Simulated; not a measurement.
Yb3PbO (anti-perovskite, Pm-3m) at seven volumes, r²SCAN (plane waves, PAW), scaled uniformly. One row is withheld.

| V (Å³/atom) | P (GPa) |
|---|---|
| 19.992 | ? |
| 20.652 | 4.70 |
| 21.311 | 2.16 |
| 21.970 | 0.00 |
| 22.629 | -1.83 |
| 23.288 | -3.37 |
| 23.947 | -4.68 |

Fit the shown pressures and predict the withheld one.

P = (3/2)B₀(x^(7/2) − x^(5/2))[1 + (3/4)(B′ − 4)(x − 1)] with x = (V₀/V)^(2/3). Least squares on the six rows gives V₀ = 21.970 Å³/atom, B₀ = 66.0 GPa, B′ = 4.54. At V = 19.992, x = 1.0649 and P = 7.72 GPa. The run itself gave 7.72 GPa.

The workflow started from an entry of the Crystallography Open Database (COD). Whether it is the stable phase at ambient conditions was not checked. The cell was relaxed with r²SCAN under the symmetry of its start; its stability against distortions is not shown here. The workflow began spin-polarised and lost its moments. The 4f shell is in the valence. No Hubbard U is applied. Spin–orbit coupling is left out wherever it is not named.

Potentials: the later of the program's two PAW sets.
